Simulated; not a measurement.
With plane-wave PAW r²SCAN, Nb2O5 in the monoclinic phase (C2/m; Nb on 4i, O on 4i, O on 2a, O on 4i) relaxes to a = 12.895 Å, b = 3.824 Å, c = 3.983 Å, β = 90.7°. O on 2a has 2 nearest neighbours from 1.90 Å (linear). Against the elements it lies at -2.85 eV/atom, with no fitted shifts.

It is gapped at this level: 2.74 eV (indirect). The screened hybrid HSE06 puts the gap at 3.72 eV. Gap from r²SCAN with spin–orbit coupling: 2.73 eV. The electron mass is 0.48, 0.53, 1.9 mₑ (principal values). The hole mass is 1.0, 2.7, 4.8 mₑ (principal values).

An equation-of-state fit gives a bulk modulus of 142 GPa. Bader charges are Nb +2.88, O -1.23 to -1.08 e.

The first step of the workflow began from a Materials Project structure, measured or hypothetical; the Crystallography Open Database copy checked does not list it. COD files the formula under space group No. 3, 15, 139. Its standing as an ambient phase is unchecked. The cell was relaxed with r²SCAN under the symmetry of its start; whether a distortion lowers the energy is not shown. No spin polarisation was allowed. The references are the lowest solids computed at this level, not always the standard phases (solids in place of the gases). Scalar-relativistic: spin–orbit coupling is off unless named, which matters more the heavier the elements.

Potentials: the later of the program's two PAW sets.
